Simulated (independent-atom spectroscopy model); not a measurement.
Simulated survey. Each area is atoms × Dirac-Hartree-Slater cross section × dipole angular factor (unpolarised light) × TPP-2M mean free path, with flat transmission and tabulated elemental binding energies, so there are no chemical shifts. The TPP-2M gap parameter is set to 0, which shortens the paths if the solid is an insulator. Listed are full shells bound by more than 14 eV, with kinetic energy above 150 eV and area above 1 % of the strongest (a doublet is listed only if both partners pass the cuts on binding and kinetic energy, and then whole if its stronger partner passes 1 %); Auger lines and the 2s levels of N, O and F are left out, and shallow levels are bands in real solids. Conditions: photon energy 1486.7 eV, 54.7° between source and analyser; density 3.503 g/cm³.

Question: Every element of the compound shows at least one peak. Which elements are present, and in what ratio?

```csv
binding energy (eV),relative intensity
18.0,3.5
42.2,21.9
74.1,11.0
200.0,25.7
202.0,13.1
270.0,28.0
532.0,39.7
574.1,100.0
583.8,51.4
696.0,47.1
```

In this model the signal per atom, relative to the largest, is 0.280 for the peak at 270.0, 1.00 for the peak at 574.1, 0.397 for the peak at 532.0.

Answer: CrClO. Assignments: 18.0 Cl 3s, 42.2 Cr 3p, 74.1 Cr 3s, 200.0 Cl 2p3/2, 202.0 Cl 2p1/2, 270.0 Cl 2s, 532.0 O 1s, 574.1 Cr 2p3/2, 583.8 Cr 2p1/2, 696.0 Cr 2s. Intensity over signal per atom gives Cl 28.0/0.280 ≈ 100, Cr 100.0/1.00 ≈ 100, O 39.7/0.397 ≈ 100, in the ratio 1 : 1 : 1.
